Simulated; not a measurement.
# Vibrations of ThP (Fm-3m) by finite displacements

```xyz
2
Lattice="0.0000 2.9120 2.9120 2.9120 0.0000 2.9120 2.9120 2.9120 0.0000" Properties=species:S:1:pos:R:3 pbc="T T T"
Th    2.9120    2.9120    2.9120
P     0.0000    0.0000    0.0000
```

Conventional cell: a = 5.824 Å, b = 5.824 Å, c = 5.824 Å, α = 90.00°, β = 90.00°, γ = 90.00°. Th (atom 1) has 6 P at 2.91 Å as nearest neighbours. P (atom 2) is surrounded by 6 Th at 2.91 Å.

Unless marked otherwise, the numbers come from PBEsol, all-electron LAPW, scalar-relativistic. k mesh 10×10×10, Fermi-Dirac smearing of 0.100 eV, basis error target 1 meV/atom. The lattice is the database's; the atoms were relaxed by PAW.

Atoms are displaced by 0.01 Å in the smallest supercells that hold the wave vectors of a 2×2×2 mesh. Negative values stand for unstable modes.

Question: What are the phonon energies at the solved wave vectors, in THz?

Answer: 

| q | point | modes (THz) |
| --- | --- | --- |
| 0.000 0.000 0.000 | Gamma | 8.44 (×3) |
| 0.500 0.000 0.000 | L | 2.84 (×2), 3.22, 7.99 (×2), 8.78 |
| 0.500 0.500 0.000 | X | 2.35 (×2), 2.86, 7.98 (×2), 8.02 |

Question: Is the structure dynamically stable at these wave vectors?

Answer: Yes, no mode is unstable there; wave vectors off this mesh aren't tested.

Question: How do the optical zone-centre modes decompose, and which are active?

Answer: Point group m-3m: Γ_opt = T1u.

```tsv
label	THz	activity	mostly
T1u	8.44	IR	P (88 %)
```

In a metal the activity is that of symmetry alone; free carriers screen the infrared modes.

Question: How well do frozen-core PAW files reproduce these all-electron values?

Answer: With a cutoff of 420 eV and displacements of 0.0025 Å, the r.m.s. difference over the modes is 0.0 cm⁻¹; the largest difference is 292.8 (PAW) against 292.7 cm⁻¹ (LAPW).

Question: The cell is scaled evenly to 47.904 and 50.868 Å³ (from 49.386), with free atoms relaxed and the shape held. What are the mode Grüneisen parameters γ = −d ln ω/d ln V?

Answer: For the highest mode, 303.9 cm⁻¹ in the small cell and 281.7 in the large one give γ ≈ 1.26. From the change of the dynamical matrix on each mode:

| point | cm⁻¹ | γ |
| --- | --- | --- |
| Gamma | 281.6 | 1.71 |
| L | 94.7 | 2.04 |
| L | 107.5 | 2.11 |
| L | 266.4 | 1.49 |
| L | 292.7 | 1.27 |
| X | 78.3 | 0.34 |
| X | 95.4 | 0.82 |
| X | 266.1 | 1.71 |
| X | 267.4 | 1.68 |

Weighted by the modes' heat capacities at 300 K, the mean on this mesh is 1.48; it moves with the q mesh, and a coarse one overweights the zone boundary.

Keep in mind: responses of metals move with mesh and smearing; no spin-orbit coupling on heavy atoms; the frozen-core PAW files of the compared runs were fitted under PBE, their cores solved anew for this functional.

Time and hardware: of two of the runs behind this (PBEsol phonon), the shorter took 79 s of wall time and the longer 6.3 min, on one thread of Intel Xeon 6975P-C (Granite Rapids). Launch command: `dft run input.yaml --threads 1 --pin off --max-ram 3072MiB --backend cpu --events-out ev --progress --plain --runs-dir out`. The hosts were shared, so the times are rough. The program was a development build.
